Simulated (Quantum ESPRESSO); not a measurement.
# Quadrupole interaction in LiBeH3

```
CELL_PARAMETERS angstrom
      4.56923    -1.94931     0.00000
      4.56923     1.94931     0.00000
     -0.87922     0.00000     5.06464
ATOMIC_POSITIONS crystal
  Li 0.19268 0.05832 0.36755
  Li 0.94168 0.80732 0.63245
  Be 0.34695 0.09731 0.84965
  Be 0.90269 0.65305 0.15035
  H  0.14012 0.01288 0.72355
  H  0.98712 0.85988 0.27645
  H  0.38207 0.26195 0.67025
  H  0.73805 0.61793 0.32975
  H  0.25460 0.27006 0.11194
  H  0.72994 0.74540 0.88806
```
Geometry: a computed entry of the Materials Project; it was not checked against measured cells. It is LiBeH3 in C2; whether this form has been observed was not checked. Stability against distortions was not tested.

Principal values are ordered |Vxx| ≤ |Vyy| ≤ |Vzz|, η = (Vxx − Vyy)/Vzz, and C_Q = eQVzz/h is given by its size. Cores are frozen. Against all-electron runs on small test molecules, this scheme's |Vzz| missed by −3 to +1 % on H. Be had no test against all-electron runs. The structure is static (0 K, no zero-point motion).

Quadrupole moments taken as inputs (sizes, barn, from the tables of PySCF and pymatgen): ⁷Li 0.0401, ⁹Be 0.0529, ²H 0.00286.

Question: What do the calculations give at each independent site (field gradients by PBE PAW (JTH datasets; density from pw.x of a modified build of Quantum ESPRESSO, gradients reconstructed from it by a script), 30 Ha, k-mesh 6×6×5 through Γ)?

Answer: 
```
site              site symmetry  Vzz (10²¹ V/m²)   η_Q       ∣C_Q∣ (MHz)
----------------  -------------  ---------------  ----  ----------------
Li (atoms 1, 2)               1        under 0.2     –  under 0.19 (⁷Li)
Be (atoms 3, 4)               1             0.46  0.67        0.59 (⁹Be)
H1 (atoms 5, 6)               1             1.16  0.19        0.080 (²H)
H2 (atoms 7, 8)               1             0.76  0.34        0.053 (²H)
H3 (atoms 9, 10)              1             1.12  0.58        0.078 (²H)
```
